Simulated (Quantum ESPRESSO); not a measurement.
Quadrupole interaction in BaAl2O4

```yaml
crystal:
  lattice:
    - [5.22700, 0.00000, 0.00000]
    - [-2.61350, 4.52671, 0.00000]
    - [0.00000, 0.00000, 8.80200]
  atoms:
    - { symbol: Ba, position: [0.00000, 0.00000, 0.25000] }
    - { symbol: Ba, position: [0.00000, 0.00000, 0.75000] }
    - { symbol: Al, position: [0.33333, 0.66667, 0.05234] }
    - { symbol: Al, position: [0.66667, 0.33333, 0.55234] }
    - { symbol: Al, position: [0.33333, 0.66667, 0.44766] }
    - { symbol: Al, position: [0.66667, 0.33333, 0.94766] }
    - { symbol: O, position: [0.33333, 0.66667, 0.25000] }
    - { symbol: O, position: [0.66667, 0.33333, 0.75000] }
    - { symbol: O, position: [0.34983, 0.00000, 0.00000] }
    - { symbol: O, position: [0.34983, 0.34983, 0.50000] }
    - { symbol: O, position: [0.00000, 0.34983, 0.00000] }
    - { symbol: O, position: [0.65017, 0.00000, 0.50000] }
    - { symbol: O, position: [0.65017, 0.65017, 0.00000] }
    - { symbol: O, position: [0.00000, 0.65017, 0.50000] }
```
The cell was made here from an entry of the Crystallography Open Database (unchecked): atoms relaxed with PBE in the measured cell (PBE without dispersion, pw.x of a modified build of Quantum ESPRESSO, symmetry kept).  Stability against distortions was not tested.

Principal values are ordered |Vxx| ≤ |Vyy| ≤ |Vzz|, η = (Vxx − Vyy)/Vzz, and C_Q = eQVzz/h is given by its size. Cores are frozen. Against all-electron runs on small test molecules, this scheme's |Vzz| missed by −7 % on Al, −2 to +6 % on O. Ba had no test against all-electron runs. Spin–orbit coupling is left out, a limit on Ba. The structure is static (0 K, no zero-point motion).

Quadrupole moments taken as inputs (sizes, barn, from the tables of PySCF and pymatgen): ¹³⁷Ba 0.245, ²⁷Al 0.1466, ¹⁷O 0.0256.

What do the calculations give at each independent site (field gradients by a PBE PAW density (pw.x of Quantum ESPRESSO, JTH datasets) with the all-electron reconstruction of Petrilli and co-workers, 22.5 Ha, k-mesh 5×5×3 through Γ)?


```json
[
 {"site": "Ba (atoms 1, 2)", "site symmetry": "32", "Vzz (a.u.)": "-1.431", "η_Q": "0.00", "∣C_Q∣ (MHz)": "82.4 (¹³⁷Ba)"},
 {"site": "Al (atoms 3, 4, 5, 6)", "site symmetry": "3", "Vzz (a.u.)": "0.063", "η_Q": "0.00", "∣C_Q∣ (MHz)": "2.18 (²⁷Al)"},
 {"site": "O1 (atoms 7, 8)", "site symmetry": "32", "Vzz (a.u.)": "0.236", "η_Q": "0.00", "∣C_Q∣ (MHz)": "1.42 (¹⁷O)"},
 {"site": "O2 (atoms 9, 10, 11, 12, 13, 14)", "site symmetry": "2", "Vzz (a.u.)": "0.300", "η_Q": "0.35", "∣C_Q∣ (MHz)": "1.80 (¹⁷O)"}
]
```
